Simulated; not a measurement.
NaCl (CsCl type, Pm-3m) at seven volumes, plane-wave PAW LDA, scaled uniformly. One row is withheld.

| V (Å³/atom) | P (GPa) | gap on the k-mesh (eV) |
|---|---|---|
| 17.397 | 4.10 | 4.41 |
| 17.970 | 2.49 | 4.26 |
| 18.544 | ? | ? |
| 19.117 | -0.01 | 4.01 |
| 19.691 | -0.97 | 3.90 |
| 20.264 | -1.78 | 3.79 |
| 20.838 | -2.46 | 3.70 |

### Question
Fit the shown pressures and predict the withheld one.

### Answer
Third-order Birch–Murnaghan: P = (3/2)B₀(x^(7/2) − x^(5/2))[1 + (3/4)(B′ − 4)(x − 1)] with x = (V₀/V)^(2/3). Least squares on the six rows gives V₀ = 19.112 Å³/atom, B₀ = 34.90 GPa, B′ = 4.73. At V = 18.544, x = 1.0203 and P = 1.13 GPa. The run itself gave 1.13 GPa.

### Question
Do the same for the gap.

### Answer
A parabola in y = ln(V/V₀) gives E_g = 4.01 + (-3.9)y + (4)y² eV; at y = -0.0302 that is 4.13 eV. The run gave 4.13 eV.

This is a known high-pressure phase of the composition, computed here without thermal motion, far below the pressures where it is stable. The cell was relaxed with LDA at zero pressure under the symmetry of its start, then scaled to the other volumes. At the relaxed volume and this level the phase is dynamically unstable (imaginary phonons).

Potentials: the earlier of the program's two PAW sets. The files were generated under PBE; for other functionals the program regenerates the frozen cores, and for LDA and PBEsol the local potential too.
